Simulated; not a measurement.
CoLi₂Nb₄O₁₂ in space group P1 (No. 1; Pearson symbol aP19), r²SCAN (plane waves, PAW), all energies at zero smearing, with the estimated change up to a 700 eV cutoff added, with one set of potentials and settings (totals compare only within such a set). Cell of 19 atoms (1 Co, 2 Li, 4 Nb, 12 O): -30638.513 eV.

```
element                             reference phase  E (eV/atom)
-------  ------------------------------------------  -----------
Co       Fm-3m, 1 atoms in the cell, spin-polarised   -5131.5584
Li                       Fm-3m, 1 atoms in the cell    -205.1371
Nb                       Im-3m, 1 atoms in the cell   -4563.6321
O         C2/m, 4 atoms in the cell, spin-polarised    -566.0281
```

Formation energy per atom, worked out: (-30638.513 − 1×(-5131.5584) − 2×(-205.1371) − 4×(-4563.6321) − 12×(-566.0281))/19 = -2.622 eV/atom (-253 kJ per mol of atoms), at 0 K, without zero-point energy or fitted corrections.

The start of the workflow was typed in or built on a structure type; neither database checked (COD, Materials Project) lists it. Whether it is the stable phase at ambient conditions was not checked. Symmetry was held in the r²SCAN relaxation; whether a distortion lowers the energy is not shown. The final state is ferromagnetic, the only order run, not a proven ground state. Other orbital occupations within this spin state were not tried. No Hubbard U is applied. The references are the lowest solids computed at this level, not always the standard phases (solids in place of the gases).

Potentials: the later of the program's two PAW sets.
